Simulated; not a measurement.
The cell whose phonons are given is a generated cell of SnO: the first start was made by placing the elements on the sites of a structure type, and the end was not matched to a known phase here, so it may be hypothetical. Known forms of SnO include space group No. 129.

Phonons of a relaxed structure of SnO by density-functional perturbation theory (low response-accuracy setting, no LO–TO term) at Γ and zone-boundary points with q components 0 or ½ of the primitive reciprocal vectors. These are PBE (plane waves to 420 eV, PAW, scalar-relativistic) values and carry that method's errors. Γ-centred k-mesh 10×10×16, Fermi–Dirac smearing 0.05 eV. The values are rounded to 5 cm⁻¹; in metals and narrow-gap cells they move by 10 % and more with mesh and smearing.

```
SnO
1.0
    3.22882    -3.65225     0.00000
    3.22882     3.65225     0.00000
    0.00000     0.00000     2.97665
Sn O
2 2
Cartesian
  1.79296   0.00000   0.00000
  4.66468   0.00000   0.00000
  3.22882   1.24632   1.48833
  3.22882  -1.24632   1.48833
```

Space group Cmmm (No. 65), AFLOW prototype AB_oC8_65_j_g (as in VIr).

**Question.** Are there soft modes? Where, and how strong?

**Answer.** It is dynamically unstable: imaginary modes at Γ (190i cm⁻¹), S (½, 0, 0) (170i cm⁻¹), Y (½, ½, 0) (150i cm⁻¹), Z (0, 0, ½) (90i cm⁻¹).

**Question.** Give the phonon wavenumbers.

**Answer.** 
```
q                                 wavenumbers (cm⁻¹; i marks imaginary)
-----------  ----------------------------------------------------------
Γ                 190i, 185i, 170i, 80i, 0 (×3), 80, 150, 200, 250, 455
S (½, 0, 0)  170i, 165i, 135i, 75i, 25i, 30, 60, 80, 205, 210, 355, 460
Y (½, ½, 0)  150i (×2), 105i, 75i, 45i, 35i, 30, 70, 230, 280, 315, 470
Z (0, 0, ½)  90i, 80i, 55i, 40i, 170 (×2), 205, 210 (×2), 260, 365, 460
```

**Question.** The atoms are displaced along the most unstable mode at Γ (largest move 0.15 Å) and cell and atoms are relaxed. What results?

**Answer.** The pattern moves Sn by 0.11, O by 1.00 (largest amplitude of each element, relative to the largest of all) and lowers the symmetry to P2/m (No. 10) in a cell of 4 atoms. On relaxation it does not go back: it reaches Pmma (No. 51), 0.24 eV/atom below the parent; volume +6.5 %.

SnO is taken in the orthorhombic space group Pmma (No. 51), Pearson symbol oP4. Conventional cell: a = 5.940 Å, b = 3.303 Å, c = 3.812 Å, α = 90.00°, β = 90.00°, γ = 90.00°. Sn on 2e sees 2 O at 2.059 Å (bent). O on 2f has 2 Sn at 2.059 Å (bent). (Neighbours: up to the widest gap in distance over summed covalent radii, below 1.35, at either atom; cation-cation and far metal-metal contacts left out.)

**Question.** The atoms are displaced along the most unstable mode at S (½, 0, 0) (largest move 0.15 Å) and cell and atoms are relaxed. What results?

**Answer.** The pattern moves Sn by 0.04, O by 1.00 (largest amplitude of each element, relative to the largest of all) and lowers the symmetry to P2/c (No. 13) in a cell of 8 atoms. On relaxation it does not go back: it reaches Cmcm (No. 63), 0.62 eV/atom below the parent; volume +37.0 %. The product is made of layers stacked along b. PBE without a dispersion correction hardly binds such layers, so the layer spacing, and with it b and the volume gain, is likely too large.

SnO has the orthorhombic space group Cmcm (No. 63), Pearson symbol oS8. Cell: a = 3.6650 Å, b = 12.9561 Å, c = 4.0504 Å, α = β = γ = 90.00°. Sn on 4c is coordinated by 4 O at 2.228–2.289 Å. O on 4c is surrounded by 4 Sn at 2.228–2.289 Å. (Neighbours: up to the widest gap in distance over summed covalent radii, below 1.35, at either atom; cation-cation and far metal-metal contacts left out.)
(The calculation used a cell of 4 atoms; values per cell refer to that cell.)

No spin polarisation in the result.
